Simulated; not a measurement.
Bi₂TeSe₂:
```cif
data_Bi6Se6Te3
_chemical_formula_sum 'Bi6 Te3 Se6'
_space_group_name_H-M_alt 'R-3m :H'
_space_group_IT_number 166
_space_group_name_Hall '-R 3 2"'
_cell_length_a 4.24180
_cell_length_b 4.24180
_cell_length_c 29.98554
_cell_angle_alpha 90.000
_cell_angle_beta 90.000
_cell_angle_gamma 120.000
loop_
_atom_site_label
_atom_site_type_symbol
_atom_site_symmetry_multiplicity
_atom_site_Wyckoff_symbol
_atom_site_fract_x
_atom_site_fract_y
_atom_site_fract_z
_atom_site_occupancy
Bi1 Bi 6 c 0.00000 0.00000 0.40409 1
Te1 Te 3 a 0.00000 0.00000 0.00000 1
Se1 Se 6 c 0.00000 0.00000 0.21268 1
```
(The calculation used a cell of 5 atoms; values per cell refer to that cell.)

Relaxed at zero pressure with r²SCAN+D4 (plane waves, PAW).

### Question
The volume is raised by 6 % and shape and atoms relax at that volume. What pressure results, and how do the axes share the change?

### Answer
-1.0 GPa; a 0.6 %, b 0.6 %, c 4.8 %; the energy rises by 7 meV/atom.

### Question
The gap sampled on the k-mesh is 1.03 eV before. And after?

### Answer
1.24 eV.

### Question
Give the new structure.

### Answer

Space group R-3m, hexagonal axes (No. 166); a = 4.266 Å, b = 4.266 Å, c = 31.420 Å, α = 90.00°, β = 90.00°, γ = 120.00°

```json
[
 {"atom": "Bi", "site": "6c", "symmetry": "3m", "x": "0.0000", "y": "0.0000", "z": "0.4013"},
 {"atom": "Te", "site": "3a", "symmetry": "-3m", "x": "0.0000", "y": "0.0000", "z": "0.0000"},
 {"atom": "Se", "site": "6c", "symmetry": "3m", "x": "0.0000", "y": "0.0000", "z": "0.2179"}
]
```

The phase is kept; no other phase was compared at this pressure.

The workflow started from a Materials Project entry (that database holds measured and hypothetical structures alike); the Crystallography Open Database files this formula in space group No. 166, but the cells were not matched. Its standing as an ambient phase is unchecked. The cell was relaxed with r²SCAN+D4 under the symmetry of its start; its stability against distortions is not shown here. Spin–orbit coupling is left out wherever it is not named.

Potentials: the later of the program's two PAW sets.
